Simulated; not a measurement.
InP (wurtzite, space group No. 186) at seven volumes, plane-wave PAW PBE, shape and atoms relaxed at each. One row is withheld.

```csv
V (Å³/atom),P (GPa)
24.064,6.97
24.858,4.25
25.651,?
26.444,0.00
27.238,-1.63
28.031,-3.01
28.824,-4.16
```

Fit the shown pressures and predict the withheld one.

P = (3/2)B₀(x^(7/2) − x^(5/2))[1 + (3/4)(B′ − 4)(x − 1)] with x = (V₀/V)^(2/3). Least squares on the six rows gives V₀ = 26.446 Å³/atom, B₀ = 59.2 GPa, B′ = 4.69. At V = 25.651, x = 1.0206 and P = 1.94 GPa. The run itself gave 1.95 GPa.

Space group P6_3mc (wurtzite). The first step of the workflow began from a Materials Project structure, measured or hypothetical; the Crystallography Open Database copy checked does not list it. It is not the phase usual at ambient conditions (space group No. 216). The cell was relaxed with PBE under the symmetry of its start; its stability against distortions is not shown here.

Potentials: the later of the program's two PAW sets.
